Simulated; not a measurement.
Be$_{4}$H:
```
Be4H
1.0
    2.18197     0.00000     0.00000
   -1.09099     1.88964     0.00000
    0.00000     0.00000     8.38567
Be H
4 1
Direct
  0.33333   0.66667   0.67270
  0.66667   0.33333   0.89266
  0.33333   0.66667   0.10734
  0.66667   0.33333   0.32730
  0.00000   0.00000   0.50000
```

This is the LDA-relaxed structure.

Q: All from the unnamed program at the LDA level (PAW), unless another level is named. Give the bulk modulus (Birch–Murnaghan fit).

A: 120 GPa.

Q: Give the highest zone-centre frequency.

A: 76.6 meV.

Space group P-3m1. The start of the workflow was typed in or built on a structure type; neither database checked (COD, Materials Project) lists it. Its standing as an ambient phase is unchecked. The cell was relaxed with LDA under the symmetry of its start. At this level the phase is dynamically unstable (imaginary phonons). Its formation energy is positive at this level, so the cell may be metastable or incomplete. A crystal of weakly bound units computed without a dispersion correction: the cell and the soft elastic constants depend strongly on that. On the denser mesh and wider smearing of the elastic run this cell carries a stress of 0.5 GPa.

Potentials: the earlier of the program's two PAW sets. The files were generated under PBE; for other functionals the program regenerates the frozen cores, and for LDA and PBEsol the local potential too.
